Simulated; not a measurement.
A comparison from first-principles data. At a bond pad, solder joint or contact a metal film reacts with Al. The energy released drives the reaction, and the change of volume leaves voids or stress.

The reference row is NiAl. A metal film 50 nm thick converts fully to the phase named, taking solid Al as needed.

Computed with a plane-wave PAW program. volume per atom: r²SCAN, relaxed cell; metal volume, Al volume: r²SCAN, the element in its room-temperature structure; ΔH_f: r²SCAN, 0 K, against the elements in the same set-up, no fitted corrections.

Model phases, started by placing the elements on a structure type or from a typed cell, with no claim that they are known: CoAl (nearly CsCl type). Runs started from generated or typed cells of the structure named: Ti3Al; TiAl3; TiAl; NiAl; ScAl3; RuAl. Magnetic states: CoAl (nearly CsCl type) antiferromagnetic, the lowest of the collinear orders tried, though well-ordered CoAl is non-magnetic in experiment and cubic. Functionals of the SCAN family are commonly reported to give itinerant 3d magnets too large moments and volumes. Run without spin polarisation: NiAl. Spin–orbit coupling is left out unless named. ΔH_f counts from the lowest computed solid of each element: Al (Fm-3m), Co (double hcp, P6_3/mmc, ferromagnetic; r²SCAN puts it below the usual hcp), Ni (Fm-3m, ferromagnetic), Ru (P6_3/mmc), Sc (P6_3/mmc), Ti (ω phase, P6/mmm; r²SCAN puts it below the usual hcp).

```csv
crystal,Al atoms per metal atom,V (Å³/atom),V of the metal (Å³/atom),V of Al (Å³/atom),ΔH_f (eV/atom)
Ti3Al (P6₃/mmc),0.333,16.56,17.31,15.90,−0.297
TiAl3 (I4/mmm),3.000,15.65,17.31,15.90,−0.433
TiAl (P4/mmm),1.000,16.05,17.31,15.90,−0.445
"NiAl (CsCl type), reference",1.000,11.74,10.52,15.90,−0.677
CoAl (nearly CsCl type),1.000,11.33,10.61,15.90,−0.545
ScAl3 (Cu3Au type),3.000,17.05,24.91,15.90,−0.493
RuAl (CsCl type),1.000,13.27,13.50,15.90,−0.713
```

Working rules: product = film × (1 + y) × V/V(metal); Al consumed = film × y × V(Al)/V(metal); volume change = (1 + y)V/(V(metal) + yV(Al)) − 1; energy per metal atom = ΔH_f × (1 + y).

Q: From the table, find product thickness, Al consumed, volume change and energy per metal atom for Ti3Al.

A: 
- product thickness: 50 × (1 + 0.333) × 16.56/17.31 = 63.8 nm
- Al consumed: 50 × 0.333 × 15.90/17.31 = 15.3 nm
- volume change: 100 × ((1 + 0.333) × 16.56/(17.31 + 0.333 × 15.90) − 1) = −2.3 %
- energy per metal atom: −0.297 × (1 + 0.333) = −0.40 eV

Q: Rank all rows by volume change, least shrinkage first.

A: The same steps for every row:

```csv
crystal,product thickness (nm),Al consumed (nm),volume change (%),energy per metal atom (eV)
Ti3Al (P6₃/mmc),63.8,15.3,−2.3,−0.40
TiAl3 (I4/mmm),181,138,−3.7,−1.73
TiAl (P4/mmm),92.7,45.9,−3.3,−0.89
"NiAl (CsCl type), reference",112,75.6,−11.1,−1.35
CoAl (nearly CsCl type),107,74.9,−14.5,−1.09
ScAl3 (Cu3Au type),137,95.7,−6.1,−1.97
RuAl (CsCl type),98.3,58.9,−9.7,−1.43
```

Ranking by volume change, least shrinkage first: Ti3Al (−2.3 ± 1.3) ≈ TiAl (−3.3 ± 1.1) ≈ TiAl3 (−3.7 ± 1.0), ScAl3 (−6.1 ± 1.0), RuAl (−9.7 ± 1.0) ≈ NiAl (−11.1 ± 1.0), CoAl (nearly CsCl type) (−14.5 ± 0.97). The ± follows from allowances picked for this note (volume per atom 1 %, metal volume 1 %, 0.3 % on the figure itself), carried to first order and added in quadrature; ≈ joins neighbours closer than their two ± added in quadrature. At the edge of that rule, so that a last digit could turn the call: NiAl and RuAl.

Q: How does volume change go with ΔH_f in this set, and what is the usual reason?

A: Volume change rises with ΔH_f in these rows (rank correlation 0.82 over 7 rows). The usual reason: strong heteroatomic bonds are short, so the most exothermic compounds tend to shrink most.

With Al in excess the reaction goes on to the richest stable phase, which need not be among the rows; which phase grows first, and how fast, is kinetic. Phases over 50 meV/atom above the lowest one at hand were not drawn (by r²SCAN where it compared them, else by the largest value; a layered or molecular lowest phase counts only with a dispersion term); other phases could lie lower still. The rows are a sample and no shortlist: familiar crystals first, some related and some not, whatever their agreement with measurement; tables with many equal figures were not kept. Limits of the draw: ΔH_f under −0.02 eV/atom; for ΔH_f, runs without a dispersion term and no Mn. As a rule kept out of such tables: 4f compounds, open-shell compounds run without a Hubbard term, cells found unstable in the tests at hand, and runs set to a pressure or over 12 % in volume from the crystal's fullest run.
